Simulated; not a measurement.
LiTaO$_{3}$:
```cif
data_LiO3Ta
_chemical_formula_sum 'Ta1 Li1 O3'
_space_group_name_H-M_alt 'P 1'
_space_group_IT_number 1
_cell_length_a 3.91965
_cell_length_b 3.91965
_cell_length_c 3.99915
_cell_angle_alpha 90.000
_cell_angle_beta 90.000
_cell_angle_gamma 90.000
loop_
_space_group_symop_operation_xyz
  'x, y, z'
loop_
_atom_site_label
_atom_site_type_symbol
_atom_site_fract_x
_atom_site_fract_y
_atom_site_fract_z
_atom_site_occupancy
Ta1 Ta 0.50000 0.50000 0.40862 1
Li1 Li 0.00000 0.00000 0.15064 1
O1 O 0.50000 0.50000 0.86650 1
O2 O 0.50000 0.00000 0.34012 1
O3 O 0.00000 0.50000 0.34012 1
```

This is the PBEsol-relaxed structure.

Question: All from the unnamed program at the PBEsol level (PAW), unless another level is named. Estimate the static dielectric constant ε0 (ions relaxed, cell fixed).

Answer: 39.0 (xx = yy), 15.0 (zz).

Question: Predict the magnitude of the largest static χ(2) component.

Answer: 26 pm/V.

Question: What about the electronic dielectric constant ε∞ (DFPT)?

Answer: 4.55 (xx = yy), 4.36 (zz).

Space group P4mm. The start of the workflow was typed in or built on a structure type; neither database checked (COD, Materials Project) lists it. It is not the phase usual at ambient conditions (space group No. 161). The cell was relaxed with PBEsol under the symmetry of its start; of distortions, only those at the zone centre were tested. No spin polarisation was allowed. Spin–orbit coupling is left out wherever it is not named.

Potentials: the earlier of the program's two PAW sets. The files were generated under PBE; for other functionals the program regenerates the frozen cores, and for LDA and PBEsol the local potential too.
